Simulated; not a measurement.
SnTe₂:
```
SnTe2
1.0
    2.04996     1.18355     6.09158
   -2.04996     1.18355     6.09158
    0.00000    -2.36709     6.09158
Sn Te
1 2
Direct
  0.00000   0.00000   0.00000
  0.23461   0.23461   0.23461
  0.76539   0.76539   0.76539
```

Relaxed with LDA. Special points in fractions of this cell's reciprocal vectors: Γ (0.000, 0.000, 0.000); T (0.500, 0.500, 0.500); H2 (0.808, 0.192, 0.500); H0 (0.500, -0.192, 0.192); L (0.500, 0.000, 0.000); S0 (0.346, -0.346, 0.000); S2 (0.654, 0.000, 0.346); F (0.500, 0.000, 0.500).

Q: List the band energies nearest the Fermi level at these points for LDA (plane waves, PAW).

A: In eV from the Fermi level; about four levels below and three above (degenerate sets whole), none deeper than 8.9 eV; points with the same levels are listed once.

```tsv
k	below	above
Γ	-0.46 -0.46 -0.26 -0.02	2.86 2.86 2.91
T	-1.20 -1.20 -0.02 -0.02	2.44 2.45 2.99 2.99
H2	-3.72 -3.54 -1.57 -1.42	0.77 2.51 4.83
L	-3.16 -2.85 -2.08 -1.67	0.57 2.08 4.90
S0	-4.36 -2.99 -2.30 -0.99	0.64 3.30 4.13
F	-2.88 -2.08 -1.71 -0.04	0.13 2.57 2.98
```

Space group R-3m. The cell is a constructed one: a structure type filled with these elements; neither database checked (COD, Materials Project) lists it. Whether it is the stable phase at ambient conditions was not checked. The cell was relaxed with LDA under the symmetry of its start; of distortions, only those at the zone centre were tested. A crystal of weakly bound layers computed without a dispersion correction: the cell and the soft elastic constants depend strongly on that. Scalar-relativistic: spin–orbit coupling is off unless named, which matters more the heavier the elements.

Potentials: the later of the program's two PAW sets.
